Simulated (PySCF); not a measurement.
**C3H7BO2 (SMILES CB1OCCO1): values from several kinds of calculation**

```json
[
 {"quantity": "dipole moment", "value": "1.52 D", "level": "PBE/def2-TZVP, PySCF", "conditions": "[1]"},
 {"quantity": "dipole moment", "value": "1.56 D", "level": "PBE0/def2-TZVP, PySCF", "conditions": "[1]"},
 {"quantity": "highest occupied level", "value": "-6.38 eV", "level": "PBE/def2-TZVP, PySCF", "conditions": "[1]"},
 {"quantity": "highest occupied level", "value": "-7.89 eV", "level": "PBE0/def2-TZVP, PySCF", "conditions": "[1]"},
 {"quantity": "mean static polarisability", "value": "55.4 bohr³", "level": "PBE/def2-TZVP, PySCF", "conditions": "[1]"},
 {"quantity": "mean static polarisability", "value": "53.1 bohr³", "level": "PBE0/def2-TZVP, PySCF", "conditions": "[1]"},
 {"quantity": "orbital gap", "value": "6.43 eV", "level": "PBE/def2-TZVP, PySCF", "conditions": "[1]"},
 {"quantity": "orbital gap", "value": "8.74 eV", "level": "PBE0/def2-TZVP, PySCF", "conditions": "[1]"}
]
```

[1] gas phase, geometry PBE0-D3(BJ)/def2-SVP.

Read each number with its level of theory.
